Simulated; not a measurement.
RaAg₂ in the AlB2-type structure

Computed with an electronic-structure code (plane waves, PAW, 600 eV cutoff): PBE, scalar-relativistic, no spin polarisation, 8×8×8 k-mesh, Gaussian smearing of 0.05 eV. The datasets are the program's generated set soft_2.

```xyz
3
Lattice="4.9593 0.0000 0.0000 -2.4796 4.2949 0.0000 0.0000 0.0000 4.5551" Properties=species:S:1:pos:R:3 pbc="T T T"
Ra    0.0000    0.0000    0.0000
Ag    0.0000    2.8632    2.2776
Ag    2.4796    1.4316    2.2776
```

The start was a prototype's sites filled with these elements, not a measured cell.

Cell and atoms are those of this level's equilibrium.

The cell has space group P6/mmm (read at 0.01 Å). In it the stress is -0.03, -0.03, 0.06, 0.00, 0.00, 0.00 GPa, so the shape isn't fully relaxed, and the largest force component 0.000 eV/Å. Each change below starts from this cell, without further relaxation. Stress is in GPa, positive in compression, in the order xx, yy, zz, yz, xz, xy; energies are counted from the cell above and are free energies with the smearing's entropy, which match forces and stress in a metal.

Q: What happens when atom 2 (Ag) is moved by 0.12 Å along x?

A: The energy changes by 21.6 meV per cell, and the force on it along the shift is -0.364 eV/Å (−F/u = 3.04 eV/Å²). Stress: 0.25, 0.09, 0.11, 0.00, 0.00, -0.46.
| atom | Fx (eV/Å) | Fy | Fz |
| --- | --- | --- | --- |
| Ra1 | 0.115 | 0.010 | 0.000 |
| Ag2 | -0.364 | 0.054 | 0.000 |
| Ag3 | 0.250 | -0.063 | 0.000 |
In a harmonic crystal the energy would rise by −½F·u = ½ × 3.04 × 0.12² eV = 21.9 meV, which matches.

Q: What happens when atom 1 (Ra) is moved by 0.08 Å along y?

A: The energy changes by 6.1 meV per cell, and the force on it along the shift is -0.152 eV/Å (−F/u = 1.90 eV/Å²). Stress: -0.01, -0.01, 0.11, 0.00, 0.00, 0.00.
```tsv
atom	Fx (eV/Å)	Fy	Fz
Ra1	0.000	-0.152	0.000
Ag2	0.000	0.080	0.000
Ag3	0.000	0.072	0.000
```
In a harmonic crystal the energy would rise by −½F·u = ½ × 1.90 × 0.08² eV = 6.1 meV, which matches.

Q: What stress follows from an engineering strain of 1 % in yy, atoms carried along?

A: -0.26, -0.62, -0.13, 0.00, 0.00, 0.00 GPa; the energy changes by 2.0 meV per cell.
```
atom  Fx (eV/Å)      Fy     Fz
 Ra1      0.000   0.000  0.000
 Ag2      0.000   0.019  0.000
 Ag3      0.000  -0.019  0.000
```
The change of the stress over the strain gives a clamped-atom stiffness of about 59 GPa for this component, a secant value that lies under the elastic constant in tension and over it in compression, by several per cent for each per cent of strain.
In a harmonic crystal the energy would rise by V(½Cε² − σ₀ε), with σ₀ the stress of the unstrained cell, = 2.0 meV, which matches.

Q: A single strain component, atoms carried along, gave the stress -0.68, -1.67, -0.48, 0.00, 0.00, 0.00. Which component, and about how large?

A: An engineering strain of 3 % in yy; the energy changes by 16.1 meV per cell.

These numbers lack spin–orbit coupling.

Run times: 5 timed runs behind this (PBE single point; inputs of 3 atoms) needed 31 to 98 s of wall time each (median 53 s), on 2 threads (processor not recorded). The program was a development build.
